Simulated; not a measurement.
Problem. Monolayer Mo (flat honeycomb-type, P6/mmm in the vacuum cell, 2 atoms) is relaxed with DFT-r²SCAN+D4 with PAW potentials. What in-plane lattice constant results?

Solution. a = 4.067 Å.

Band gap: 0.43 eV (direct). Valence-band maximum: at K. Conduction-band minimum: at K. Ionisation potential (Kohn–Sham): 4.93 eV. Electron affinity (Kohn–Sham): 4.50 eV. Electron effective mass, in the valley at K: 0.69 mₑ. Hole effective mass, in the valley at K: 0.93 mₑ. Magnetic order: antiferromagnetic. Net moment: 0.00 μB per atom.

The layer was typed in or built on a layer type; whether it exists free-standing was not checked. It is flat by the symmetry kept. The cell was relaxed with r²SCAN+D4 under the symmetry of its start, as lowered by the spin order; its stability against distortions is not shown here. Magnetic state: antiferromagnetic, not a proven ground state. A ferromagnetic start, tried in the unrelaxed cell, lost its moments and ended higher in energy than the antiferromagnetic order there. Other orbital occupations within this spin state were not tried. Point labels and valley counts follow the cell and symmetry of the run, lower than the named group. Scalar-relativistic: spin–orbit coupling is off unless named, which matters more the heavier the elements.

Potentials: the later of the program's two PAW sets.
